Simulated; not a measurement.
AgNO$_{3}$:
```xyz
5
Lattice="2.5362 1.4643 2.6858 -2.5362 1.4643 2.6858 0.0000 -2.9285 2.6858" Properties=species:S:1:pos:R:3 pbc="T T T"
Ag     0.0000     0.0000     8.0072
N      0.0000     0.0000     4.6336
O      0.0000    -1.2538     4.6534
O      1.0858     0.6269     4.6534
O     -1.0858     0.6269     4.6534
```

Relaxed with r²SCAN+D4. Special points in fractions of this cell's reciprocal vectors: Γ (0.000, 0.000, 0.000); T (0.500, 0.500, 0.500); H2 (0.635, 0.365, 0.500); H0 (0.500, -0.365, 0.365); L (0.500, 0.000, 0.000); S0 (0.432, -0.432, 0.000); S2 (0.568, 0.000, 0.432); F (0.500, 0.000, 0.500).

List the band energies nearest the valence-band maximum at these points for plane-wave PAW r²SCAN+D4.

In eV from the valence-band maximum; about four levels below and three above (degenerate sets whole), none deeper than 8.9 eV; points with the same levels are listed once.

```json
[
 {"k": "Γ", "below": "-1.44 -1.44 -1.01 -0.73 -0.73", "above": "2.75 3.52 7.99"},
 {"k": "T", "below": "-1.12 -1.12 -0.75 -0.71 -0.71", "above": "2.04 5.63 7.95"},
 {"k": "H2", "below": "-1.19 -1.02 -0.76 -0.41", "above": "2.56 5.85 8.43"},
 {"k": "L", "below": "-1.29 -1.17 -0.61 0.00", "above": "3.40 5.51 7.05"},
 {"k": "S0", "below": "-1.31 -1.04 -0.86 -0.28", "above": "3.34 5.89 8.22"},
 {"k": "F", "below": "-1.32 -1.01 -0.98 -0.25", "above": "3.30 5.87 8.17"}
]
```

Space group R3m. The first step of the workflow began from a Materials Project structure, measured or hypothetical; the Crystallography Open Database files this formula in space group No. 160, but the cells were not matched. Whether it is the stable phase at ambient conditions was not checked. Symmetry was held in the r²SCAN+D4 relaxation; whether a distortion lowers the energy is not shown. No spin polarisation was allowed. Spin–orbit coupling is left out wherever it is not named.

Potentials: the later of the program's two PAW sets.
